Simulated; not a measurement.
An input:

Input:
```yaml
crystal:
  lattice:
    - [4.4509444818, 2.4720432218, 0.0]
    - [-4.4509444818, 2.4720432218, 0.0]
    - [-3.340435755, 0.0, 8.2009669436]
  atoms:
    - { symbol: Si, position: [0.3408238355, 0.9653582653, 0.31295101] }
    - { symbol: Si, position: [0.6591761645, 0.0346417347, 0.68704899] }
    - { symbol: Si, position: [0.9653582653, 0.3408238355, 0.18704899] }
    - { symbol: Si, position: [0.0346417347, 0.6591761645, 0.81295101] }
    - { symbol: O, position: [0.1943592487, 0.6002713795, 0.3025394325] }
    - { symbol: O, position: [0.8056407514, 0.3997286205, 0.6974605675] }
    - { symbol: O, position: [0.6002713795, 0.1943592487, 0.1974605675] }
    - { symbol: O, position: [0.3997286205, 0.8056407514, 0.8025394325] }
    - { symbol: O, position: [0.9420715888, 0.9420715888, 0.75] }
    - { symbol: O, position: [0.0579284112, 0.0579284112, 0.25] }
    - { symbol: O, position: [0.5, 0.0, 0.5] }
    - { symbol: O, position: [0.0, 0.5, 0.0] }
kpoints:
  mp_grid: { grid: [4, 4, 2] }
hamiltonian:
  xc: hse06
  pseudopotentials: { kind: paw }
scf:
  n_extra_bands: 12
  occupations: { method: fixed }
output:
  eigenvalues: true
  eigenstates:
    e_range: [-9.0, 16.5]
    kpoints:
      - [0.0, 0.0, 0.0]  # VBM
      - [0.0, 0.0, 0.0]  # CBM
      - [0.0, 0.0, 0.0]  # GAMMA
      - [-0.5, 0.5, 0.0]  # Y_2
      - [0.0, 0.0, 0.5]  # A
      - [-0.5, 0.5, 0.5]  # M_2
      - [0.0, 0.5, 0.0]  # V_2
      - [0.0, 0.5, 0.5]  # L_2
      - [0.3399110994, 0.3399110994, 0.0]  # C
      - [-0.3399110994, 0.6600889006, 0.0]  # C_2
      - [-0.3058151374, 0.6941848626, 0.5]  # D
      - [0.3058151374, 0.3058151374, 0.5]  # D_2
```

How many symmetry operations and irreducible k-points will the run report?

4 operations, 14 of 32 k-points.

With a cutoff of 420 eV, how many plane waves at Γ?

3535.

It took around 12 core-minutes (rough) on shared server cores.

The points marked VBM and CBM come from a semilocal run.

Space group C2/c. The workflow started from a Materials Project entry (that database holds measured and hypothetical structures alike); the Crystallography Open Database files this formula in space group No. 15, but the cells were not matched. It is not the phase usual at ambient conditions (space group No. 92, 152, 154). The cell was relaxed with PBEsol under the symmetry of its start; of distortions, only those at the zone centre were tested.

Potentials: the later of the program's two PAW sets.

The program is a plane-wave DFT code.
